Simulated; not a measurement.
Task: AlRh (CsCl type, Pm-3m) is relaxed with LDA in a plane-wave PAW code. What lattice parameters of the conventional cell result?

Result: a = 2.948 Å.

The workflow started from a Materials Project entry (that database holds measured and hypothetical structures alike); the Crystallography Open Database copy checked does not list it. With Al and Rh taken as one species the cell has the higher symmetry Im-3m, so it may be an ordered model of a mixed-site phase. Whether it is the stable phase at ambient conditions was not checked. The LDA relaxation kept the symmetry of its start; of distortions, only those at the zone centre were tested. The run is not spin-polarised.

Potentials: the later of the program's two PAW sets.
